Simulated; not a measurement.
Bi₂Se₃ in space group R-3m (No. 166; Bi on 6c, Se on 3a, Se on 6c) at seven volumes, plane-wave PAW r²SCAN+D4, shape and atoms relaxed at each. One row is withheld.

| V (Å³/atom) | P (GPa) | gap on the k-mesh (eV) |
|---|---|---|
| 26.659 | 4.26 | 0.36 |
| 27.538 | 2.43 | 0.45 |
| 28.417 | 1.01 | 0.55 |
| 29.296 | 0.00 | 0.68 |
| 30.175 | -0.66 | 0.81 |
| 31.054 | ? | ? |
| 31.933 | -1.08 | 1.06 |

Task: Fit the shown pressures and predict the withheld one.

Result: P = (3/2)B₀(x^(7/2) − x^(5/2))[1 + (3/4)(B′ − 4)(x − 1)] with x = (V₀/V)^(2/3). Least squares on the six rows gives V₀ = 29.323 Å³/atom, B₀ = 25.5 GPa, B′ = 13.46. At V = 31.054, x = 0.9625 and P = -0.96 GPa. The run itself gave -1.00 GPa.

Task: Do the same for the gap.

Result: A parabola in y = ln(V/V₀) gives E_g = 0.68 + (4.0)y + (6)y² eV; at y = 0.0574 that is 0.93 eV. The run gave 0.96 eV.

Symmetry was held in the r²SCAN+D4 relaxation. Scalar-relativistic: spin–orbit coupling is off. In Bi₂Se₃ it inverts the band edges at Γ and makes the crystal a topological insulator, so these gaps and their trend with volume aren't those of the real material.

Potentials: the later of the program's two PAW sets.
